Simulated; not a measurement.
Input:

Input:
```yaml
crystal:
  lattice:
    - [0.0, 2.1340773708, 2.1340773708]
    - [2.1340773708, 0.0, 2.1340773708]
    - [2.1340773708, 2.1340773708, 0.0]
  atoms:
    - { symbol: Ga, position: [0.0, 0.0, 0.0] }
    - { symbol: N, position: [0.5, 0.5, 0.5] }
kpoints:
  mp_grid: { grid: [11, 11, 11] }
basis: { xc_grid: 2 }
hamiltonian:
  xc: pbe
  pseudopotentials: { kind: paw }
scf:
  occupations: { method: gaussian, width: 0.01 }
relax:
  f_tol: 0.01
  max_steps: 60
  cell: { stress_tol: 0.03 }
output: { eigenvalues: true }
```

Output (shortened):

```
Pseudopotential: Ga, paw, valence charge 13
Pseudopotential: N, paw, valence charge 5
Functional definition: PBE
Crystal: 2 atoms, lattice volume = 19.438 Å³
Basis set: ecut = 420 eV, 339 PW (Γ), exchange–correlation on 48×48×48 points (8 copies of the dense FFT grid, shifted against one another)
Bands: 13, of which v1, the nominal top of the filled ones, is band 9 counted from 1 (8 counted from 0)
Symmetry: 48 space group operations
Space group: Fm-3m (ITA 225), of the structure as read, at distance tolerance 2.7e-5 Å
k-points: 56 of 1331
SCF iter   1: F=—  HF=-4166.962952 eV  |F-HF|=—  |Δ(HF+E_count)|=         —  Δρ=2.39e-3  dr2=3.84e-4  ethr=1.77e-3  ⟨swp⟩=4.7  Hψ=3798  notcnv=0
preconditioner: auto → none
SCF iter   2: F=—  HF=-4166.962963 eV  |F-HF|=—  |Δ(HF+E_count)|=   1.08e-5  Δρ=1.19e-3  dr2=8.50e-5  ethr=2.13e-6  ⟨swp⟩=2.1  Hψ=1745  notcnv=0
SCF iter   3: F=—  HF=-4166.963014 eV  |F-HF|=—  |Δ(HF+E_count)|=   5.08e-5  Δρ=9.49e-5  dr2=6.99e-7  ethr=4.72e-7  ⟨swp⟩=2.1  Hψ=1227  notcnv=0
SCF iter   4: F=—  HF=-4166.963014 eV  |F-HF|=—  |Δ(HF+E_count)|=   6.91e-8  Δρ=3.00e-5  dr2=9.49e-8  ethr=3.88e-9  ⟨swp⟩=2.1  Hψ=1247  notcnv=0
iter 5 did not close the SCF: its close was put off for the readings that it lacked (scf_convergence_deferred on its scf_iter line)
SCF iter   5: F=-4166.963014 eV  HF=-4166.963014 eV  |F-HF|=1.10e-9  |Δ(HF+E_count)|=   7.32e-8  Δρ=9.37e-6  dr2=6.67e-9  ethr=5.27e-10  ⟨swp⟩=2.1  Hψ=1199  notcnv=0
SCF iter   6: F=-4166.963014 eV  HF=-4166.963014 eV  |F-HF|=1.65e-10  |Δ(HF+E_count)|=   2.79e-9  Δρ=1.39e-6  dr2=1.63e-10  ethr=3.71e-11  ⟨swp⟩=1.6  Hψ=2233  notcnv=0
SCF 1 converged in 6 iterations: F = -4166.963014 eV  dr2 = 1.63e-10
relax step   1: F+E_penalty+E_count = -4166.96301360 eV  Δ(F+E_penalty+E_count) = +0.000e0 eV  max|allowed force component| = 0.0 eV/Å  Δτ_max = 0.0000 Å  P = +0.003 GPa  Ω = 19.438 Å³  (6 SCF iters, dr2 threshold 1.00e-7 eV, accepted)
Crystal: 2 atoms, lattice volume = 19.438 Å³
iter 1 solved again at ethr=7.69e-9 eV; its pass at ethr=3.10e-3 eV (dr2=1.38e-6 eV) is discarded
SCF iter   1: F=—  HF=-4166.963014 eV  |F-HF|=—  |Δ(HF+E_count)|=         —  Δρ=1.40e-6  dr2=1.69e-10  ethr=7.69e-9  ⟨swp⟩=3.1  Hψ=6021  notcnv=0
preconditioner: auto → none
SCF iter   2: F=—  HF=-4166.963014 eV  |F-HF|=—  |Δ(HF+E_count)|=   4.15e-7  Δρ=7.33e-7  dr2=4.42e-11  ethr=1.00e-12  ⟨swp⟩=2.2  Hψ=1244  notcnv=0
iter 3 did not close the SCF: its close was put off for the readings that it lacked (scf_convergence_deferred on its scf_iter line)
SCF iter   3: F=-4166.963014 eV  HF=-4166.963014 eV  |F-HF|=2.73e-12  |Δ(HF+E_count)|=  5.37e-11  Δρ=1.46e-7  dr2=2.21e-12  ethr=1.00e-12  ⟨swp⟩=1.0  Hψ=728  notcnv=0
iter 4 did not close the SCF: its close was put off for the readings that it lacked (scf_convergence_deferred on its scf_iter line)
SCF iter   4: F=-4166.963014 eV  HF=-4166.963014 eV  |F-HF|=9.09e-13  |Δ(HF+E_count)|=  9.09e-13  Δρ=3.33e-8  dr2=1.59e-13  ethr=1.00e-12  ⟨swp⟩=1.0  Hψ=728  notcnv=0
iter 5 did not close the SCF: its close was put off for the readings that it lacked (scf_convergence_deferred on its scf_iter line)
SCF iter   5: F=-4166.963014 eV  HF=-4166.963014 eV  |F-HF|=1.82e-12  |Δ(HF+E_count)|=    0.00e0  Δρ=1.90e-8  dr2=3.56e-14  ethr=1.00e-12  ⟨swp⟩=1.0  Hψ=728  notcnv=0
iter 6 did not close the SCF: its close was put off for the readings that it lacked (scf_convergence_deferred on its scf_iter line)
SCF iter   6: F=-4166.963014 eV  HF=-4166.963014 eV  |F-HF|=9.09e-13  |Δ(HF+E_count)|=  2.73e-12  Δρ=3.02e-9  dr2=8.96e-16  ethr=1.00e-12  ⟨swp⟩=1.0  Hψ=728  notcnv=0
SCF iter   7: F=-4166.963014 eV  HF=-4166.963014 eV  |F-HF|=0.00e0  |Δ(HF+E_count)|=  1.82e-12  Δρ=7.18e-10  dr2=6.54e-17  ethr=1.00e-12  ⟨swp⟩=2.1  Hψ=2161  notcnv=0
SCF 2 converged in 7 iterations: F = -4166.963014 eV  dr2 = 6.54e-17
relax step   2: F+E_penalty+E_count = -4166.96301360 eV  Δ(F+E_penalty+E_count) = -2.456e-11 eV  max|allowed force component| = 0.0 eV/Å  Δτ_max = 0.0000 Å  P = +0.003 GPa  Ω = 19.438 Å³  stress off target by 2.78e-3 GPa  SCF on the basis re-selected at this …
basis re-selected at this cell: Δ(F+E_penalty+E_count) = -2.456e-11 eV, ΔP = +0.000 GPa vs the last step
the relaxation is at rest under the 48 symmetry operations that the run kept from its start: a minimum is not shown …
SCF converged after 7 iterations
Stability not checked: this state was not tested for a lower state beside it, because too few of the mixer's solves of this state at the end of the SCF gave a …
Free energy (F): -4166.963014 eV
Harris-Foulkes:  -4166.963014 eV  (|F-HF|=0.00e0)
Internal energy: -4166.963014 eV  (E = F + TS)
E sigma→0 (E₀):  -4166.963014 eV
Fermi energy:    12.954618 eV
--- Per-component energies (eV) ---
  E_band       = 39.009328
  E_kinetic    = 246.948156
  E_local      = -1691.309657  (includes V_loc(G=0)·N_el)
  E_nonlocal   = 477.014360
  E_hartree    = 791.807981
  E_xc         = -128.145393
  E_vxc        = -133.513065  (∫ρ·V_xc dr)
  E_paw        = -2123.898395  (= ΣΔE_a)
  E_vpaw       = -443.746258  (= ΣTr[D̂ρ^β])
  E_aug_tail   = -0.000170  (compensation charges beyond the density's cutoff)
  E_ewald      = -1739.379895
  E_smearing   =  0.000000  (= −TS)
  E_closure    =  0.000000  (closes the sum)
  Σ components = -4166.963014   (vs F -4166.963014, Δ=0.00e0)
  [band-id]    e_kinetic+e_local+e_nonlocal+2·e_hartree+e_vxc+e_vpaw+e_augmentation_tail = 39.009328   (vs E_band 39.009328, Δ=3.75e-7)
--- Forces (eV/Å), atoms counted from 1 ---
  atom   1  Ga     0.00000000     0.00000000     0.00000000
  atom   2  N      0.00000000     0.00000000     0.00000000
  max |Σ_I F_I| component: 0.0 eV/Å
--- Stress (GPa, compression-positive) ---
        0.002781       0.000000       0.000000
        0.000000       0.002781       0.000000
        0.000000       0.000000       0.002781
  P = ⅓ Tr σ = 0.0028 GPa (0.028 kbar)
--- Band table (eV; the first three rows and the last of 56) ---
  k-point 0: bands = ["-4.3418", "-1.3949", "-1.3949", "-1.3949", "-1.3068", "-1.3068", "12.1844", "12.1844", "12.1844", "14.5669", "27.1216", "27.1216", "27.1216"]
  k-point 1: bands = ["-4.1859", "-1.4004", "-1.3870", "-1.3870", "-1.3168", "-1.3168", "11.1338", "12.1993", "12.1993", "15.4446", "24.9942", "26.4224", "26.4224"]
  k-point 2: bands = ["-3.7317", "-1.4145", "-1.3974", "-1.3974", "-1.3113", "-1.3113", "9.3379", "12.2486", "12.2486", "16.6663", "23.0157", "24.8770", "24.8770"]
  k-point 55: bands = ["-2.6541", "-1.4207", "-1.3658", "-1.3559", "-1.1443", "1.2766", "7.2019", "7.2876", "8.8716", "17.4277", "21.8127", "23.0384", "23.1665"]
--- Relaxed structure (1 steps of the walk, 1 accepted, 1 SCFs on fresh bases) ---
  F+E_penalty+E_count = -4166.96301360 eV   max|allowed force component| = 0.0 eV/Å   (the final SCF, on the basis selected at the relaxed cell)
  cell:  # Å, volume = 19.4384 Å³
    - [0.0, 2.1340773708, 2.1340773708]
    - [2.1340773708, 0.0, 2.1340773708]
    - [2.1340773708, 2.1340773708, 0.0]
  atoms:
    - { symbol: Ga, position: [0.0, 0.0, 0.0] }
    - { symbol: N, position: [0.5, 0.5, 0.5] }
```

Cost: around 4 core-seconds (rough) on shared cores.

This is a known high-pressure phase of the composition, computed here at zero pressure and temperature. The cell was relaxed with PBE under the symmetry of its start; whether a distortion lowers the energy is not shown. Scalar-relativistic: spin–orbit coupling is off unless named, which matters more the heavier the elements.

Potentials: the later of the program's two PAW sets.

The program is a plane-wave DFT code.
